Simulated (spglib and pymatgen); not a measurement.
## CaSi$_{2}$ in R-3m

Space group R-3m, hexagonal axes (No. 166); a = 3.870 Å, b = 3.870 Å, c = 30.348 Å, α = 90.00°, β = 90.00°, γ = 120.00°

```csv
atom,site,symmetry,x,y,z
Ca,6c,3m,0.0000,0.0000,0.0799
Si,6c,3m,0.0000,0.0000,0.3465
Si,6c,3m,0.0000,0.0000,0.1823
```

Question: List all atoms of the conventional cell.

Answer: 18 atoms, in fractional coordinates:

| atom | x | y | z |
|---|---|---|---|
| Ca | 0.0000 | 0.0000 | 0.0799 |
| Ca | 0.0000 | 0.0000 | 0.9201 |
| Ca | 0.3333 | 0.6667 | 0.5868 |
| Ca | 0.3333 | 0.6667 | 0.7466 |
| Ca | 0.6667 | 0.3333 | 0.2534 |
| Ca | 0.6667 | 0.3333 | 0.4132 |
| Si | 0.0000 | 0.0000 | 0.3465 |
| Si | 0.0000 | 0.0000 | 0.6535 |
| Si | 0.3333 | 0.6667 | 0.0132 |
| Si | 0.3333 | 0.6667 | 0.3202 |
| Si | 0.6667 | 0.3333 | 0.6798 |
| Si | 0.6667 | 0.3333 | 0.9868 |
| Si | 0.0000 | 0.0000 | 0.1823 |
| Si | 0.0000 | 0.0000 | 0.8177 |
| Si | 0.3333 | 0.6667 | 0.4844 |
| Si | 0.3333 | 0.6667 | 0.8490 |
| Si | 0.6667 | 0.3333 | 0.1510 |
| Si | 0.6667 | 0.3333 | 0.5156 |

Coordinates from mp-2699 of the Materials Project (computed, not measured). By spglib and pymatgen, symprec 0.01 Å.
